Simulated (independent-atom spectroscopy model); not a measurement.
# ThSO: microprobe k-ratios

Material: ThSO, density 8.8 g/cm³ (from a cell in the Crystallography Open Database). Simulated microprobe data: single-scattering Monte Carlo (8000 tracks, Dirac elastic cross sections, Joy-Luo stopping), k-ratios against notional pure-element standards, absorption on the way out, no fluorescence or Coster-Kronig feeding. H to Be give no line. Absorption of lines under 1 keV comes from tables that are poor there, so their k-ratios are uncertain by tens of per cent; lines near an edge of the matrix are ill-defined too.

Input settings:

```yaml
task: "epma"
elements: ["Th", "S", "O"]
counts: [1, 1, 1]
density: 8.8   # g/cm^3
beam_energy: 20.0   # keV
take_off_angle: 40   # deg
```

Beam 20 keV at normal incidence, take-off angle 40°.

```
 line  mass share (%)  k-ratio  k / mass fraction  escaping fraction  mean depth (nm)
Th Mα            82.8    0.747               0.90               0.73              320
 S Kα            11.5    0.106               0.93               0.64              330
 O Kα             5.7   0.0149               0.26               0.10              370
```

Run: 0.99 s of CPU time on 1 thread of Intel(R) Xeon(R) Processor @ 2.60GHz (shared host), peak memory 0.87 GiB. The time includes the standards where they had not yet been cached.
